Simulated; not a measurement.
MgO (rock salt, space group No. 225) at seven volumes, LDA in a plane-wave PAW code, scaled uniformly. One row is withheld.

```csv
V (Å³/atom),P (GPa),gap on the k-mesh (eV)
8.184,19.77,6.05
8.454,12.12,5.69
8.724,?,?
8.994,-0.02,5.03
9.264,-4.81,4.74
9.533,-8.92,4.46
9.803,-12.44,4.20
```

### Question
Fit the shown pressures and predict the withheld one.

### Answer
P = (3/2)B₀(x^(7/2) − x^(5/2))[1 + (3/4)(B′ − 4)(x − 1)] with x = (V₀/V)^(2/3). Least squares on the six rows gives V₀ = 8.993 Å³/atom, B₀ = 172 GPa, B′ = 4.14. At V = 8.724, x = 1.0205 and P = 5.56 GPa. The run itself gave 5.58 GPa.

### Question
Do the same for the gap.

### Answer
A parabola in y = ln(V/V₀) gives E_g = 5.03 + (-10.2)y + (6)y² eV; at y = -0.0304 that is 5.35 eV. The run gave 5.35 eV.

Space group Fm-3m (rock salt). Symmetry was held in the LDA relaxation; phonons on a q-mesh show no instability.

Potentials: the later of the program's two PAW sets.
